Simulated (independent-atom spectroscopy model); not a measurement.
# ErNiC₂: microprobe k-ratios

Material: ErNiC₂, density 8.859 g/cm³ (from a DFT-relaxed cell). Simulated microprobe data: single-scattering Monte Carlo (8000 tracks, Dirac elastic cross sections, Joy-Luo stopping), k-ratios against notional pure-element standards, absorption on the way out, no fluorescence or Coster-Kronig feeding. H to Be give no line. Absorption of lines under 1 keV comes from tables that are poor there, so their k-ratios are uncertain by tens of per cent; lines near an edge of the matrix are ill-defined too.

Beam 20 keV at normal incidence, take-off angle 52.5°.

```tsv
line	mass share (%)	k-ratio	k / mass fraction	escaping fraction	mean depth (nm)
Er Lα	66.9	0.597	0.89	0.96	250
Ni Kα	23.5	0.257	1.09	0.97	250
C Kα	9.6	0.0321	0.33	0.09	350
```

Run: 0.74 s of CPU time on 1 thread of Intel(R) Xeon(R) Processor @ 2.60GHz (shared host), peak memory 0.87 GiB. The time includes the standards where they had not yet been cached.
